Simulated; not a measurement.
Input, command and steps of a relaxation.

```yaml
crystal:
  lattice:
    - [1.9034405727, 1.098951927, 6.5060333748]
    - [-1.9034405727, 1.098951927, 6.5060333748]
    - [0.0, -2.1979038541, 6.5060333748]
  atoms:
    - { symbol: In, position: [0.503847673, 0.503847673, 0.503847673] }
    - { symbol: B, position: [0.00177935, 0.00177935, 0.00177935] }
    - { symbol: As, position: [0.106688907, 0.106688907, 0.106688907] }
    - { symbol: As, position: [0.63768307, 0.63768307, 0.63768307] }
basis:
  ecutwfc: 420
kpoints:
  mp_grid: { grid: [12, 12, 12] }
hamiltonian:
  xc: pbesol
scf:
  occupations: { method: gaussian, width: 0.1 }
output:
  forces: true
  stress: true
  eigenvalues: true
relax:
  adjacent_minimum: "off"
  f_tol: 0.01
  max_steps: 60
  cell: { stress_tol: 0.1 }
```

```bash
dft run input.yaml --threads 1 --pin off --max-ram 2560MiB --backend cpu --events-out ev --progress --plain --runs-dir out
```

Level of theory: DFT PBEsol, scalar-relativistic, plane waves, PAW.

Of 5 frames 4 are shown, positions in Å and forces in eV/Å; the SCF threshold varies from step to step. Steps run on the plane waves of an earlier cell, with a Pulay correction in the pressure. The basis is chosen afresh for the last frame, the zero of the energies, and at times for earlier ones too; energy and pressure step there, also at an unchanged geometry. The mark taken_back stands on steps that the optimiser undid.

```xyz
4
Lattice="1.9034 1.0990 6.5060 -1.9034 1.0990 6.5060 0.0000 -2.1979 6.5060" Properties=species:S:1:pos:R:3:forces:R:3 pbc="T T T" step=1 free_energy_over_end_meV_per_atom=0.38 pressure_GPa=-0.18
In    0.0000    0.0000    9.8341    0.0000    0.0000   -0.0057
B     0.0000    0.0000    0.0347    0.0000    0.0000    0.1577
As    0.0000    0.0000    2.0824    0.0000    0.0000   -0.0672
As    0.0000    0.0000   12.4464    0.0000    0.0000   -0.0849
4
Lattice="1.8949 1.0940 6.5529 -1.8949 1.0940 6.5529 0.0000 -2.1880 6.5529" Properties=species:S:1:pos:R:3:forces:R:3 pbc="T T T" step=2 free_energy_over_end_meV_per_atom=0.73 pressure_GPa=-0.04 taken_back
In    0.0000    0.0000    9.9058    0.0000    0.0000    0.0159
B     0.0000    0.0000    0.0537    0.0000    0.0000   -0.1127
As    0.0000    0.0000    2.0967    0.0000    0.0000   -0.1076
As    0.0000    0.0000   12.5172    0.0000    0.0000    0.2045
4
Lattice="1.8977 1.0956 6.5235 -1.8977 1.0956 6.5235 0.0000 -2.1913 6.5235" Properties=species:S:1:pos:R:3:forces:R:3 pbc="T T T" step=3 free_energy_over_end_meV_per_atom=-0.01 pressure_GPa=0.07
In    0.0000    0.0000    9.8611    0.0000    0.0000    0.0136
B     0.0000    0.0000    0.0444    0.0000    0.0000   -0.0133
As    0.0000    0.0000    2.0821    0.0000    0.0000    0.0133
As    0.0000    0.0000   12.4755    0.0000    0.0000   -0.0136
4
Lattice="1.8982 1.0959 6.5260 -1.8982 1.0959 6.5260 0.0000 -2.1918 6.5260" Properties=species:S:1:pos:R:3:forces:R:3 pbc="T T T" step=5 free_energy_over_end_meV_per_atom=0.00 pressure_GPa=-0.01
In    0.0000    0.0000    9.8657    0.0000    0.0000   -0.0014
B     0.0000    0.0000    0.0440    0.0000    0.0000    0.0002
As    0.0000    0.0000    2.0837    0.0000    0.0000   -0.0033
As    0.0000    0.0000   12.4791    0.0000    0.0000    0.0045
```

It took 3.3 min on 1 thread of Intel(R) Xeon(R) Processor @ 2.70GHz (shared host), peak memory 0.66 GiB.